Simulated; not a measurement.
TaTe (Cmcm), relaxed with PBE (plane waves, PAW): a = 3.6248 Å, b = 10.1724 Å, c = 4.7488 Å, α = β = γ = 90.00°.

```
Quantity        Result
--------------  ------
ΔH_f (eV/atom)    0.11
```

Q: The same phase is relaxed and computed with PBEsol in the same code. What are the cell and these values now?

A: a = 3.5589 Å, b = 10.0654 Å, c = 4.6903 Å, α = β = γ = 90.00°.

ΔH_f (eV/atom): 0.04

Typed or built starts, not in the databases checked: TaTe, Cmcm (Te on 4c, Ta on 4c). All cells were relaxed under the symmetry of their starts (and spin orders); stability against distortions was not tested throughout. Rows with no word on spin ran without spin polarisation. Scalar-relativistic: spin–orbit coupling is off unless named, which matters more the heavier the elements.

Potentials: the later of the program's two PAW sets.

The program is a plane-wave DFT code.

Formation energies count from the lowest solids of the elements computed at the same level, not from gases.
